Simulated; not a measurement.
Relaxed candidate structures of Si2W:

A. Pnma (No. 62), oP12; a = 6.068 Å, b = 3.341 Å, c = 8.355 Å, α = β = γ = 90.00°; W 4c (0.249, 0.750, 0.326); Si 4c (0.133, 0.250, 0.537); Si 4c (0.069, 0.250, 0.121)

B. P6₃/mmc (No. 194), hP6; a = b = 2.8858 Å, c = 11.9122 Å, α = β = 90.00°, γ = 120.00°; W 2c (0.333, 0.667, 0.250); Si 4f (0.667, 0.333, 0.081)

C. I4/mcm (No. 140), tI12, AFLOW prototype A2B_tI12_140_h_a (C16, as in Al2Cu); a = 5.987 Å, b = 5.987 Å, c = 5.152 Å, α = 90.00°, β = 90.00°, γ = 90.00°; Si 8h (0.360, 0.140, 0.000); W 4a (0.000, 0.000, 0.250)

### Question
Put the candidates in order of energy per atom, lowest first, for r2SCAN (plane waves to 500 eV, PAW, scalar-relativistic).

### Answer
A (reference), C (+0.38 eV/atom), B (+0.82 eV/atom)

Probably no minimum, since a slightly shaken restart fell lower: P6₃/mmc, hP6 (by 0.29 eV/atom, to P6₃/mmc). Each run could gain symmetry but not lose that of its start, so entries can be saddle points. All of these are generated cells (placed on structure types, drawn at random, substituted or restacked) that were not matched to a known phase here. Energies are at zero temperature and pressure, without zero-point motion. No spin polarisation in the result. A magnetic state may lie lower.
